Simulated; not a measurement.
GeSe: from a starting cell to a relaxed one

The start is a relaxed GeSe cell with every coordinate shifted by Gaussian noise of σ = 0.45 Å. A full variable-cell relaxation at zero pressure is run with PBEsol (plane waves to 420 eV, PAW, scalar-relativistic). The first steps use a coarse 3×6×6 k-mesh.

The start:
```
GeSe
1.0
   10.72111     0.00000     0.00000
    0.00000     3.85300     0.00000
    0.00000     0.00000     4.26731
Ge Se
4 4
Cartesian
  5.74906   3.56770   2.75767
  9.61731   0.67270   0.86111
  3.35677   1.45850   1.25206
  1.13474   2.93260   3.50837
  3.27701   3.29163   3.62009
  2.05967   0.93509   2.29952
  7.05719   0.67335  -1.04927
  9.07244   2.83938   2.50172
```

Q: How does the volume per atom move from start to end?

A: +3.3 %, from 22.03 to 22.77 Å³/atom.

Q: Does it find its way back to the structure it was made from?

A: It does not go back: it is caught in Pnma (No. 62), 10 meV/atom above the parent.

Q: Is the relaxed structure metallic? Give its gap.

A: 0.33 eV, indirect (valence top at 57 % of the way from Y to Γ, conduction bottom at Z) (no spin-orbit coupling).

Final values are on a 3×9×7 k-mesh of the relaxed cell. The start holds a very short contact (Ge–Se 1.69 Å). No spin polarisation in the result.

The first start was generated by placing the elements on the sites of a structure type. A measured structure of GeSe has the same space group, Pnma (No. 62); the sites were not compared with it.
